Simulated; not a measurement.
**How far is this TaTi3Si8 from the hull?**

All numbers below come from DFT PBE, scalar-relativistic, plane waves, PAW. All cells share a 420 eV cutoff and Γ-centred k meshes spaced at most about 0.3 Å⁻¹ (about 0.25 or finer for metals, 2π included). No spin polarisation.

The zero of energy is the elements' standard structures at the same level; no fitted shifts are applied.

These are static total energies at zero pressure. The k mesh leaves some 4 meV/atom of noise in the energy of each metallic cell. Spin–orbit coupling, which can matter for Ta, is left out.

The competitors are the elements and 12 reference phases of this chemical system (from databases or known types, among them Ta2Si, Ta3Si, Ta5Si3, TaSi2, TaTi, TaTi3, Ti3Si, Ti5Si), relaxed at the same level; other known phases may be missing.

The candidate was reached from: Ti/Ta ordered on a cell of TiSi2.

```
Ti Ta Si
1.0
     2.41075   -4.29004    0.00000
     2.41075    4.29004    0.00000
     0.00000    0.00000    8.29323
Ti Ta Si
3 1 8
Direct
  0.00000 0.50000 0.25006
  0.50000 0.00000 0.74994
  0.00000 0.00000 0.00000
  0.50000 0.50000 0.50000
  0.00000 0.50000 0.59462
  0.50000 0.00000 0.08627
  0.00000 0.50000 0.91373
  0.50000 0.00000 0.40538
  0.50000 0.50000 0.83988
  0.00000 0.00000 0.33483
  0.50000 0.50000 0.16012
  0.00000 0.00000 0.66517
```

The lowest competing mixture at this composition:

| phase | space group | source | share of atoms | ΔE_f (eV/atom) |
| --- | --- | --- | --- | --- |
| TaSi2 | P6_422 (No. 181) | COD | 0.2500 | -0.479 |
| TiSi2 | Cmcm (No. 63) | Materials Project | 0.7500 | -0.566 |

Problem. What are the hull's energy here, the candidate's formation energy and its margin?

Solution. The hull lies at -0.544 eV/atom, the weighted sum of the last column. The candidate has -0.544 eV/atom, which is level with it within the noise. The candidate matches no cell in the subsets of the Crystallography Open Database and the Materials Project at hand. Checks: no imaginary mode on a 2×2×1 q mesh. It holds Si–Si nets (shortest 2.53 Å).
